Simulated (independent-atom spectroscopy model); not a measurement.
Calculated for a thin film: kinematic factor at the mean atomic weight, Rutherford cross section in the laboratory frame with L'Ecuyer screening, area = atoms × cross section. Energy loss, isotope splitting and nuclear resonances are left out, resolution is ideal, and atoms about as light as the ion give no peak. Conditions: 2.3 MeV ⁴He ions, scattering angle 170°.

Problem. Which composition gives this spectrum?

```
energy (keV)  relative intensity
        1545                35.8
        1848                77.2
        1985               100.0
```

In this model the signal per atom, relative to the largest, is 0.179 for the peak at 1545, 0.463 for the peak at 1848, 1.00 for the peak at 1985.

A. CaAgGe
B. Ca₆Ag₃Ge₅
C. CaAg₂Ge₂
D. Ca₁₂Ag₃Ge₅

Solution. B. Assignments: 1545 Ca, 1848 Ge, 1985 Ag. Intensity over signal per atom gives Ca 35.8/0.179 ≈ 200, Ge 77.2/0.463 ≈ 170, Ag 100.0/1.00 ≈ 100, in the ratio 6 : 5 : 3.
